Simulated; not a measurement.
Here is the system:

Relaxed Mg2Si (antifluorite type, space group Fm-3m):

```xyz
3
Lattice="0.0000 3.1627 3.1627 3.1627 0.0000 3.1627 3.1627 3.1627 0.0000" Properties=species:S:1:pos:R:3 pbc="T T T"
Si     0.0000     0.0000     0.0000
Mg     1.5814     1.5814     1.5814
Mg     4.7441     4.7441     4.7441
```

In each cell atom 2 (Mg, nearest neighbour Si at 2.739 Å; its periodic images, 4.5 Å or more away, move with it) moves by s·(-0.577, 0.577, 0.577) (towards the nearest neighbour), the rest being held.

All values below come from PBEsol (plane waves to 420 eV, PAW, scalar-relativistic). k mesh 10×10×10 (Γ-centred), Fermi-Dirac smearing 0.05 eV. E stands for the smeared free energy. As the smearing reaches across the gap at some points, energies and forces of such displacements shift with the k mesh and the smearing. Mg2Si was relaxed with its symmetry unable to fall. The PAW data are the program's earlier set. The zero of ΔE is the undisplaced structure.

The scan covers s from -0.820 to 0.820 Å in 11 points.

Is this a single well or a double well?

A single well with its minimum at or next to zero displacement.

Is the energy the same for displacements of ±0.820 Å, and if not, which side lies higher?

Not even: the positive side lies higher at ±0.820 Å. With its periodic images moving along, the atom's site symmetry in this cell is -43m.

What force acts on the atom along the line at s = -0.820 Å?

1.30 eV/Å.

What is the energy change at s = 0.820 Å?

3020 meV/cell.

What is the force constant k = d²E/ds² of this move at s = 0?

4.28 eV/Å².

(A displaced cell: forces are minus the slopes of the energy, force constants its curvatures, and phonons follow from these.)
